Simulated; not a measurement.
MgO:
```
CELL_PARAMETERS angstrom
      2.63352     0.00000     0.00000
      0.00000     2.63352     0.00000
      0.00000     0.00000     2.63352
ATOMIC_POSITIONS crystal
  Mg 0.00000 0.00000 0.00000
  O  0.50000 0.50000 0.50000
```

Relaxed with PBEsol. Independent-particle spectrum: no excitons, no local fields, no scissors shift; 0.1 eV broadening; ε₁ of the summed bands alone.

Problem. Tabulate the dielectric function from PBEsol (plane waves, PAW).

Solution. 

```csv
E (eV),ε₁ xx,ε₂ xx
0.0,3.79,0.00
0.4,3.80,0.00
0.8,3.82,0.00
1.2,3.86,0.00
1.6,3.91,0.00
2.0,3.99,0.00
2.4,4.10,0.00
2.8,4.26,0.00
3.2,4.52,0.00
3.6,5.08,0.41
4.0,4.96,0.90
4.4,4.87,1.19
4.8,4.79,1.44
5.2,4.71,1.67
5.6,4.62,1.89
6.0,4.51,2.10
6.4,4.39,2.31
6.8,4.28,2.52
7.2,4.18,2.84
7.6,3.26,3.35
8.0,2.79,2.52
8.4,2.99,1.81
8.8,3.77,1.26
9.2,5.03,1.28
9.6,7.56,2.42
10.0,7.05,6.20
10.4,2.36,10.24
10.8,0.60,6.54
11.2,1.69,5.37
11.6,-0.33,7.46
12.0,-1.65,5.42
```

Problem. From ε at 4.0 eV (xx: 4.96 + 0.90i), find n, k, the normal reflectivity and the absorption coefficient.

Solution. n = 2.24, k = 0.201, R = 15 %, α = 2kE/ħc = 81000 cm⁻¹.

With all bands, ε∞ without local fields is 3.92. DFPT, with local fields, gives 3.78.

Space group Pm-3m (CsCl type). This is a known high-pressure phase of the composition, computed here at zero pressure and temperature. Symmetry was held in the PBEsol relaxation. At this level the phase is dynamically unstable (imaginary phonons).

Potentials: the earlier of the program's two PAW sets. The files were generated under PBE; for other functionals the program regenerates the frozen cores, and for LDA and PBEsol the local potential too.
